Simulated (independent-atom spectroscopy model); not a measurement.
Simulated survey. Each area is atoms × Dirac-Hartree-Slater cross section × dipole angular factor (unpolarised light) × TPP-2M mean free path, with flat transmission and tabulated elemental binding energies, so there are no chemical shifts. The TPP-2M gap parameter is set to 0, which shortens the paths if the solid is an insulator. At this photon energy non-dipole terms are ignored and TPP-2M is extrapolated. Listed are full shells bound by more than 14 eV, with kinetic energy above 150 eV and area above 1 % of the strongest (a doublet is listed only if both partners pass the cuts on binding and kinetic energy, and then whole if its stronger partner passes 1 %); Auger lines and the 2s levels of N, O and F are left out, and shallow levels are bands in real solids. Conditions: photon energy 9251.7 eV, 45° between source and analyser; density 3.755 g/cm³.

Problem. Every element of the compound shows at least one peak. Which elements are present, and in what ratio?

```csv
binding energy (eV),relative intensity
26.7,1.2
33.6,0.77
42.2,1.1
74.1,2.1
162.5,1.5
163.6,0.76
196.3,5.0
206.1,3.7
230.9,8.5
359.2,9.1
412.4,5.5
506.8,5.1
574.1,5.7
583.8,3.1
696.0,14.2
1303.0,9.2
1589.0,22.4
1639.0,16.5
2024.0,34.9
2264.0,20.2
2472.0,100.0
2491.0,16.0
5989.0,88.3
```

In this model the signal per atom, relative to the largest, is 1.00 for the peak at 2024.0, 0.843 for the peak at 5989.0, 0.358 for the peak at 2472.0, 0.132 for the peak at 1303.0.

Solution. LuMg₂Cr₃S₈. Assignments: 26.7 Lu 5p3/2, 33.6 Lu 5p1/2, 42.2 Cr 3p, 74.1 Cr 3s, 162.5 S 2p3/2, 163.6 S 2p1/2, 196.3 Lu 4d5/2, 206.1 Lu 4d3/2, 230.9 S 2s, 359.2 Lu 4p3/2, 412.4 Lu 4p1/2, 506.8 Lu 4s, 574.1 Cr 2p3/2, 583.8 Cr 2p1/2, 696.0 Cr 2s, 1303.0 Mg 1s, 1589.0 Lu 3d5/2, 1639.0 Lu 3d3/2, 2024.0 Lu 3p3/2, 2264.0 Lu 3p1/2, 2472.0 S 1s, 2491.0 Lu 3s, 5989.0 Cr 1s. Intensity over signal per atom gives Lu 34.9/1.00 ≈ 35, Cr 88.3/0.843 ≈ 100, S 100.0/0.358 ≈ 280, Mg 9.2/0.132 ≈ 70, in the ratio 1 : 3 : 8 : 2.
